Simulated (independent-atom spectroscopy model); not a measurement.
## Angle-resolved photoemission from 0.5 nm Al on SiC

Simulated: angle-resolved photoelectron peak ratio of a uniform film on a substrate, with effective attenuation lengths from TPP-2M inelastic mean free paths (nominal band gaps) corrected for elastic scattering by the single-scattering albedo, Dirac-Hartree-Slater cross sections, magic-angle geometry in the dipole approximation. Angles are from the surface normal. Film Al (2.48 g/cm³) on SiC (3.21 g/cm³), photon energy 1253.6 eV, peaks Al 2s (film) and C 1s (substrate).

Attenuation lengths: 2.42 nm for the film peak in the film, 2.12 nm for the substrate peak in the film and 1.93 nm in the substrate.

The ratio is R = R∞·[1 − exp(−d/(L_f cos θ))]/exp(−d/(L_s cos θ)), with L_f and L_s the first two lengths and R∞ = 0.9960 the ratio of the bulk signals, which holds the third.

```tsv
emission angle (°)	film/substrate ratio
0	0.235
10	0.239
20	0.253
30	0.277
40	0.320
45	0.352
50	0.395
55	0.454
```
